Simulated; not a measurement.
Input file for the program:

Input:
```yaml
crystal:
  lattice:
    - [5.3912, 0.0, 0.0]
    - [0.0, 5.3912, 0.0]
    - [0.0, 0.0, 5.3912]
  atoms:
    - { symbol: V, position: [0.0, 0.0, 0.0], spin: 2.0 }
    - { symbol: Cu, position: [0.5, 0.0, 0.0], spin: 0.0 }
    - { symbol: Cu, position: [0.0, 0.0, 0.5], spin: 0.0 }
    - { symbol: Cu, position: [0.0, 0.5, 0.0], spin: 0.0 }
    - { symbol: S, position: [0.2372, 0.2372, 0.2372], spin: 0.0 }
    - { symbol: S, position: [0.2372, 0.7628, 0.7628], spin: 0.0 }
    - { symbol: S, position: [0.7628, 0.2372, 0.7628], spin: 0.0 }
    - { symbol: S, position: [0.7628, 0.7628, 0.2372], spin: 0.0 }
kpoints:
  mp_grid: { grid: [5, 5, 5] }
basis: { xc_grid: 2 }
hamiltonian:
  xc: pbesol
  pseudopotentials: { kind: paw }
magnetization: { spin_polarized: true }
scf:
  occupations: { method: gaussian, width: 0.05 }
relax:
  f_tol: 0.02
  max_steps: 150
  cell: {}
output: { eigenvalues: true, populations: true }
```

Output (shortened):

```
Pseudopotential: V, paw, valence charge 13
Pseudopotential: Cu, paw, valence charge 19
Pseudopotential: S, paw, valence charge 6
Functional definition: PBEsol
Crystal: 8 atoms, lattice volume = 156.695 Å³
Basis set: ecut = 420 eV, 3071 PW (Γ), exchange–correlation on 80×80×80 points (8 copies of the dense FFT grid, shifted against one another)
Bands: 58, of which v1, the nominal top of the filled ones, is band 47 counted from 1 (46 counted from 0)
Symmetry: 24 space group operations
Space group: P-43m (ITA 215), of the structure as read, at distance tolerance 5.4e-5 Å
k-points: 10 of 125 (time reversal used)
Starting moments: Σ|m| = 2 μB on 1 of 8 sites
Mixer restart at iter 1: flushing history
spin=Collinear: Resta preconditioning applied to the charge; magnetization (m = ρ↑ − ρ↓) channel mixes plain (no charge-response kernel on spin).
Mixer restart at iter 7: flushing history
WARN: the starting moments were not kept: the SCF closed with an absolute magnetisation of 3.9e-6 μB, where they sum to 2 μB in size (1 site) …
SCF 1 converged in 18 iterations: F = -26196.145997 eV  dr2 = 1.36e-9
relax step   1: F+E_penalty+E_count = -26196.14599749 eV  Δ(F+E_penalty+E_count) = +0.000e0 eV  max|allowed force component| = 1.555e-1 eV/Å  Δτ_max = 0.0000 Å  P = -2.726 GPa  Ω = 156.695 Å³  (18 SCF iters, dr2 threshold 1.00e-7 eV, accepted)
Crystal: 8 atoms, lattice volume = 153.169 Å³
Basis set: ecut = 420 eV, 2945 PW (Γ), exchange–correlation on 80×80×80 points (8 copies of the dense FFT grid, shifted against one another)
Starting moments: Σ|m| = 2 μB on 1 of 8 sites; this step starts from the density that it was given
spin=Collinear: Resta preconditioning applied to the charge; magnetization (m = ρ↑ − ρ↓) channel mixes plain (no charge-response kernel on spin).
the starting moments were not kept: the SCF closed with an absolute magnetisation of 8.8e-6 μB, where they sum to 2 μB in size (1 site) …
SCF 2 converged in 10 iterations: F = -26196.184245 eV  dr2 = 2.18e-7
relax step   2: F+E_penalty+E_count = -26196.18424471 eV  Δ(F+E_penalty+E_count) = -3.825e-2 eV  max|allowed force component| = 6.931e-2 eV/Å  Δτ_max = 0.0090 Å  P = -1.280 GPa  Ω = 153.169 Å³  energy of the carried Pulay correction = +8.426e-4 eV  (10 SCF …
Crystal: 8 atoms, lattice volume = 150.069 Å³
spin=Collinear: Resta preconditioning applied to the charge; magnetization (m = ρ↑ − ρ↓) channel mixes plain (no charge-response kernel on spin).
the starting moments were not kept: the SCF closed with an absolute magnetisation of 1.3e-5 μB, where they sum to 2 μB in size (1 site) …
SCF 3 converged in 10 iterations: F = -26196.194630 eV  dr2 = 3.62e-8
relax step   3: F+E_penalty+E_count = -26196.19462970 eV  Δ(F+E_penalty+E_count) = -1.038e-2 eV  max|allowed force component| = 4.718e-3 eV/Å  Δτ_max = 0.0088 Å  P = +0.107 GPa  Ω = 150.069 Å³  energy of the carried Pulay correction = +1.599e-3 eV  (10 SCF …
Crystal: 8 atoms, lattice volume = 150.318 Å³
spin=Collinear: Resta preconditioning applied to the charge; magnetization (m = ρ↑ − ρ↓) channel mixes plain (no charge-response kernel on spin).
the starting moments were not kept: the SCF closed with an absolute magnetisation of 1.3e-7 μB, where they sum to 2 μB in size (1 site) …
SCF 4 converged in 11 iterations: F = -26196.194635 eV  dr2 = 6.02e-9
relax step   4: F+E_penalty+E_count = -26196.19463540 eV  Δ(F+E_penalty+E_count) = -5.704e-6 eV  max|allowed force component| = 2.376e-4 eV/Å  Δτ_max = 0.0008 Å  P = -0.004 GPa  Ω = 150.318 Å³  energy of the carried Pulay correction = +1.538e-3 eV  (11 SCF …
Crystal: 8 atoms, lattice volume = 150.318 Å³
Basis set: ecut = 420 eV, 2945 PW (Γ), exchange–correlation on 72×72×72 points (8 copies of the dense FFT grid, shifted against one another)
spin=Collinear: Resta preconditioning applied to the charge; magnetization (m = ρ↑ − ρ↓) channel mixes plain (no charge-response kernel on spin).
the starting moments were not kept: the SCF closed with an absolute magnetisation of 5.4e-10 μB, where they sum to 2 μB in size (1 site) …
SCF 5 converged in 11 iterations: F = -26196.193103 eV  dr2 = 1.53e-11
relax step   5: F+E_penalty+E_count = -26196.19310335 eV  Δ(F+E_penalty+E_count) = +1.532e-3 eV  max|allowed force component| = 1.469e-4 eV/Å  Δτ_max = 0.0000 Å  P = -0.002 GPa  Ω = 150.318 Å³  stress off target by 1.80e-3 GPa  SCF on the basis re-selected at …
the relaxation's final electronic state is not compared with the one that a single-point calculation of its input finds at the relaxed geometry …
SCF converged after 11 iterations
Magnetization: 0.0000 μB (47.0000 up, 47.0000 down)
Absolute magnetization: 0.0000 μB (∫|ρ↑−ρ↓|, with the PAW one-centre terms)
Spin contamination: 0.0000 ħ² per cell (⟨S²⟩ above its minimum at these occupations)
Per-site moments (μB) at R_I (Å): [(-3.8008647120982784e-11, 0.9080029073437856), (1.4067328117555684e-11, 0.9366401664818874), (1.4067189474208984e-11, 0.9366401664818874), (1.4067512143610595e-11, 0.9366401664818874), (7.733647771288932e-12, …
Free energy (F): -26196.193103 eV
Harris-Foulkes:  -26196.193103 eV  (|F-HF|=1.82e-11)
Internal energy: -26196.193103 eV  (E = F + TS)
E sigma→0 (E₀):  -26196.193103 eV
Fermi energy:    8.143689 eV
--- Per-component energies (eV) ---
  E_band       = -1831.956789
  E_kinetic    = 1665.911015
  E_local      = -21035.149452  (includes V_loc(G=0)·N_el)
  E_nonlocal   = 1250.778332
  E_hartree    = 9359.503485
  E_xc         = -780.912173
  E_vxc        = -860.358885  (∫ρ·V_xc dr)
  E_paw        = -8305.883418  (= ΣΔE_a)
  E_vpaw       = -1572.145647  (= ΣTr[D̂ρ^β])
  E_aug_tail   = 0.000924  (compensation charges beyond the density's cutoff)
  E_ewald      = -8351.457900
  E_core_change = 1.016083  (= ΣΔE_core)
  E_smearing   =  0.000000  (= −TS)
  E_closure    =  0.000000  (closes the sum)
  Σ components = -26196.193103   (vs F -26196.193103, Δ=0.00e0)
--- Forces (eV/Å), atoms counted from 1 ---
  atom   1  V      0.00000000     0.00000000     0.00000000
  atom   2  Cu     0.00000000     0.00000000     0.00000000
  atom   3  Cu     0.00000000     0.00000000     0.00000000
  atom   4  Cu     0.00000000     0.00000000     0.00000000
  atom   5  S     -0.00014691    -0.00014691    -0.00014691
  atom   6  S     -0.00014691     0.00014691     0.00014691
  atom   7  S      0.00014691    -0.00014691     0.00014691
  atom   8  S      0.00014691     0.00014691    -0.00014691
  max |Σ_I F_I| component: 3.01e-17 eV/Å
--- Stress (GPa, compression-positive) ---
       -0.001798       0.000000       0.000000
        0.000000      -0.001798       0.000000
        0.000000       0.000000      -0.001798
  P = ⅓ Tr σ = -0.0018 GPa (-0.018 kbar)
--- Band table (eV; the first three rows and the last of 20) ---
  k-point 0 ↑: bands = ["-104.4366", "-104.4366", "-104.4366", "-62.0306", "-62.0306", "-62.0306", "-61.9397", "-61.9397", "-61.9397", "-61.9396", "-61.9396", "-61.9396", "-56.5698", "-30.5860", "-30.5860", "-30.5860", "-6.3572", "-5.0308", "-5.0308", …
  k-point 1 ↑: bands = ["-104.4366", "-104.4366", "-104.4366", "-62.0306", "-62.0306", "-62.0306", "-61.9397", "-61.9397", "-61.9397", "-61.9396", "-61.9396", "-61.9396", "-56.5697", "-30.5864", "-30.5860", "-30.5860", "-6.2631", "-5.1573", "-5.0289", …
  k-point 2 ↑: bands = ["-104.4366", "-104.4366", "-104.4366", "-62.0307", "-62.0306", "-62.0306", "-61.9397", "-61.9397", "-61.9397", "-61.9396", "-61.9396", "-61.9396", "-56.5696", "-30.5871", "-30.5860", "-30.5860", "-6.0405", "-5.4311", "-5.0260", …
  k-point 9 ↓: bands = ["-104.4367", "-104.4366", "-104.4366", "-62.0312", "-62.0304", "-62.0304", "-61.9398", "-61.9398", "-61.9398", "-61.9395", "-61.9395", "-61.9395", "-56.5694", "-30.5872", "-30.5872", "-30.5872", "-5.5559", "-5.3223", "-5.3223", …
--- Relaxed structure (4 steps of the walk, 4 accepted, 1 SCFs on fresh bases) ---
  F+E_penalty+E_count = -26196.19310335 eV   max|allowed force component| = 1.469e-4 eV/Å   (the final SCF, on the basis selected at the relaxed cell)
  cell:  # Å, volume = 150.3185 Å³
    - [5.317050719362337, 0.0, 0.0]
    - [0.0, 5.317050719362337, 0.0]
    - [0.0, 0.0, 5.317050719362337]
  atoms:
    - { symbol: V, position: [0.0, 0.0, 0.0] }
    - { symbol: Cu, position: [0.5, 0.0, 0.0] }
    - { symbol: Cu, position: [0.0, 0.0, 0.5] }
    - { symbol: Cu, position: [0.0, 0.5, 0.0] }
    - { symbol: S, position: [0.23901868667968634, 0.23901868667968634, 0.23901868667968634] }
    - { symbol: S, position: [0.23901868667968634, 0.7609813133203138, 0.7609813133203138] }
    - { symbol: S, position: [0.7609813133203138, 0.23901868667968634, 0.7609813133203138] }
    - { symbol: S, position: [0.7609813133203138, 0.7609813133203138, 0.23901868667968634] }
--- Löwdin populations: 8 sites ---
  site symbol       q [e]    m [muB]
     0      V     12.5168     0.0000
     1     Cu     18.3036     0.0000
     2     Cu     18.3036     0.0000
     3     Cu     18.3036     0.0000
     4      S      6.4459     0.0000
     5      S      6.4459     0.0000
     6      S      6.4459     0.0000
     7      S      6.4459     0.0000
  spilling = 0.008390 (of n_electrons = 94.000000)
```

This is sulvanite, Cu₃VS₄, in its own structure type (space group No. 215). Whether it is the stable phase at ambient conditions was not checked. The cell was relaxed with PBEsol under the symmetry of its start; whether a distortion lowers the energy is not shown. The workflow began spin-polarised and lost its moments.

Potentials: the later of the program's two PAW sets.

The program is a plane-wave DFT code.
